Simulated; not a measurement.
HgS (zinc blende)

```
HgS
1.0
    0.00000     2.99589     2.99589
    2.99589     0.00000     2.99589
    2.99589     2.99589     0.00000
S Hg
1 1
Direct
  0.25000   0.25000   0.25000
  0.00000   0.00000   0.00000
```

The atoms are displaced by Q × the pattern below (from a DFPT mode at Γ, largest move 1; Q in Å), at fixed cell. It is one choice among 3 degenerate patterns.

```json
[
 {"atom": "S1", "x": "0.000", "y": "0.000", "z": "-1.000"},
 {"atom": "Hg2", "x": "0.000", "y": "0.000", "z": "0.160"}
]
```

These are PBE (plane waves to 420 eV, PAW, scalar-relativistic) values and carry that method's errors. k mesh 10×10×10 (Γ-centred), Fermi-Dirac smearing 0.05 eV. The energy includes the smearing's −TS. With partly filled bands, energies and forces of such displacements shift with the k mesh and the smearing. At this level the bands of HgS touch or barely overlap. HgS was relaxed with its symmetry unable to fall. Spin-orbit coupling is left out, though Hg is heavy. ΔE is measured from the undisplaced structure. The last digit holds for this mesh only.

| Q (Å) | ΔE (meV/cell) |
|---|---|
| -0.180 | 48.41 |
| -0.150 | 33.91 |
| -0.120 | withheld |
| -0.090 | 12.38 |
| -0.060 | 5.53 |
| -0.030 | 1.39 |
| 0.000 | 0.00 |
| 0.030 | 1.39 |
| 0.060 | 5.53 |
| 0.090 | 12.38 |
| 0.120 | withheld |
| 0.150 | 33.91 |
| 0.180 | 48.41 |

Q: Fit an even polynomial form (powers 2, 4) to the given rows and predict ΔE at Q = 0.120.

A: Least squares on the 11 given rows: ΔE = (1539)·Q² + (-1378)·Q⁴, in meV/cell with Q in Å; root-mean-square residual 0.010 meV/cell. At 0.120 the fit gives 21.88 meV/cell; the calculation gives 21.87 meV/cell, so the interpolation is off by 0.01 (+0.0 %). The quadratic term alone would give 22.16 meV/cell.

(For displaced atoms, the force is minus the slope of the energy, and its curvature is a force constant, which sets phonon frequencies.)
